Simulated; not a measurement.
LaAlO₃ (cubic perovskite, space group No. 221), LDA (plane waves, PAW): ε∞ = 4.82, cell volume 52.23 Å³. Infrared-active transverse modes:

```tsv
ω_TO (cm⁻¹)	oscillator strength S_xx (e²/amu)
164.9	0.6186
426.8	0.7392
692.4	0.2314
```

Q: Compute the static dielectric constant.

A: Each mode adds (4.921e7/V) S/ω²: 21.44, 3.82, 0.45. So ε0 = 30.5.

Space group Pm-3m (cubic perovskite). This is a known high-temperature phase of the composition, computed here at zero pressure and temperature. The LDA relaxation kept the symmetry of its start. At this level the phase is dynamically unstable (imaginary phonons). Scalar-relativistic: spin–orbit coupling is off unless named, which matters more the heavier the elements.

Potentials: the earlier of the program's two PAW sets. The files were generated under PBE; for other functionals the program regenerates the frozen cores, and for LDA and PBEsol the local potential too.
